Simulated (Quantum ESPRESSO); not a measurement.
Electric field gradients in K3ScF6

```yaml
crystal:
  lattice:
    - [0.00000, 4.47663, 4.47663]
    - [4.47663, 0.00000, 4.47663]
    - [4.47663, 4.47663, 0.00000]
  atoms:
    - { symbol: K, position: [0.75000, 0.75000, 0.75000] }
    - { symbol: K, position: [0.25000, 0.25000, 0.25000] }
    - { symbol: K, position: [0.50000, 0.50000, 0.50000] }
    - { symbol: Sc, position: [0.00000, 0.00000, 0.00000] }
    - { symbol: F, position: [0.77543, 0.22457, 0.22457] }
    - { symbol: F, position: [0.22457, 0.77543, 0.77543] }
    - { symbol: F, position: [0.22457, 0.77543, 0.22457] }
    - { symbol: F, position: [0.77543, 0.22457, 0.77543] }
    - { symbol: F, position: [0.22457, 0.22457, 0.77543] }
    - { symbol: F, position: [0.77543, 0.77543, 0.22457] }
```
The geometry is a computed Materials Project entry, not a measured one. It is K3ScF6 in Fm-3m; whether this form has been observed was not checked. Stability against distortions was not tested. The run has no spin polarisation.

Convention: |Vzz| is the largest principal value, η_Q = (Vxx − Vyy)/Vzz, |C_Q| = |eQVzz/h|. Cores are frozen. Against all-electron runs on small test molecules, this scheme's |Vzz| missed by −6 to +4 % (−29 % in KF) on F.

Quadrupole moments taken as inputs (sizes, barn, from the tables of PySCF and pymatgen): ³⁹K 0.0585, ⁴⁵Sc 0.22.

Q: What do the calculations give at each independent site (field gradients by PBE PAW (JTH datasets; density from pw.x of a modified build of Quantum ESPRESSO, gradients reconstructed from it by a script), 22.5 Ha, k-mesh 5×5×5 through Γ)?

A: 
```json
[
 {"site": "K1 (atoms 1, 2)", "site symmetry": "-43m", "Vzz (a.u.)": "0", "η_Q": "–", "∣C_Q∣ (MHz)": "0 (³⁹K)"},
 {"site": "K2 (atom 3)", "site symmetry": "m-3m", "Vzz (a.u.)": "0", "η_Q": "–", "∣C_Q∣ (MHz)": "0 (³⁹K)"},
 {"site": "Sc (atom 4)", "site symmetry": "m-3m", "Vzz (a.u.)": "0", "η_Q": "–", "∣C_Q∣ (MHz)": "0 (⁴⁵Sc)"},
 {"site": "F (atoms 5, 6, 7, 8, 9, 10)", "site symmetry": "4mm", "Vzz (a.u.)": "0.086", "η_Q": "0.00", "∣C_Q∣ (MHz)": "–"}
]
```
